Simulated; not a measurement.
A starting guess for LiF:

```yaml
crystal:
  lattice:
    - [3.10000, 0.00000, 0.00000]
    - [-1.55000, 2.68468, 0.00000]
    - [0.00000, 0.00000, 4.60000]
  atoms:
    - { symbol: Li, position: [0.33333, 0.66667, 0.75000] }
    - { symbol: F, position: [0.66667, 0.33333, 0.75000] }
    - { symbol: F, position: [0.33333, 0.66667, 0.25000] }
    - { symbol: Li, position: [0.66667, 0.33333, 0.25000] }
```

Q: What pressure does PBE in a plane-wave PAW code find here?

A: 5.2 GPa.

Q: Cell and atoms are relaxed under the start's symmetry. What changes?

A: The volume grows by 2.7 % and the energy changes by -39 meV/atom; space group P6_3/mmc. Structure at the end of this first relaxation, on a 9×9×5 k-mesh:
```yaml
crystal:
  lattice:
    - [3.32922, 0.00000, 0.00000]
    - [-1.66461, 2.88319, 0.00000]
    - [0.00000, 0.00000, 4.09472]
  atoms:
    - { symbol: Li, position: [0.33333, 0.66667, 0.75000] }
    - { symbol: F, position: [0.66667, 0.33333, 0.75000] }
    - { symbol: F, position: [0.33333, 0.66667, 0.25000] }
    - { symbol: Li, position: [0.66667, 0.33333, 0.25000] }
```

The start of the workflow was typed in or built on a structure type; neither database checked (COD, Materials Project) lists it. It is not the phase usual at ambient conditions (space group No. 225). Symmetry was held in the PBE relaxation; its stability against distortions is not shown here.

Potentials: the earlier of the program's two PAW sets.
